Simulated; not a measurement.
Hf2CO2:
```
CELL_PARAMETERS angstrom
      3.25589     0.00000     0.00000
     -1.62795     2.81968     0.00000
      0.00000     0.00000    35.00000
ATOMIC_POSITIONS crystal
  O  0.33333 0.66667 0.43438
  Hf 0.66667 0.33333 0.46069
  C  0.00000 0.00000 0.50000
  Hf 0.33333 0.66667 0.53931
  O  0.66667 0.33333 0.56562
```
Free-standing layer in the xy plane with vacuum along z and no interaction between images.

Relaxed with r²SCAN+D4. Special points in fractions of this cell's reciprocal vectors: Γ (0.000, 0.000, 0.000); M (0.500, 0.000, 0.000); K (0.333, 0.333, 0.000).

Task: List the band energies nearest the valence-band maximum at these points for plane-wave PAW r²SCAN+D4.

Result: In eV from the valence-band maximum; about four levels below and three above (degenerate sets whole), none deeper than 8.9 eV; points with the same levels are listed once.

```tsv
k	below	above
Γ	-4.57 -1.46 0.00 0.00	2.57 2.57 2.91
M	-4.05 -3.25 -1.61 -1.23	1.27 3.92 5.05
K	-4.17 -4.17 -2.60 -2.59 -2.59	2.89 3.93 3.93
```

Space group P-3m1 (M2XT2 MXene (fcc sites)-type). The layer was typed in or built on a layer type; whether it exists free-standing was not checked. Symmetry was held in the r²SCAN+D4 relaxation; its stability against distortions is not shown here. No spin polarisation was allowed. Spin–orbit coupling is left out wherever it is not named.

Potentials: the later of the program's two PAW sets.
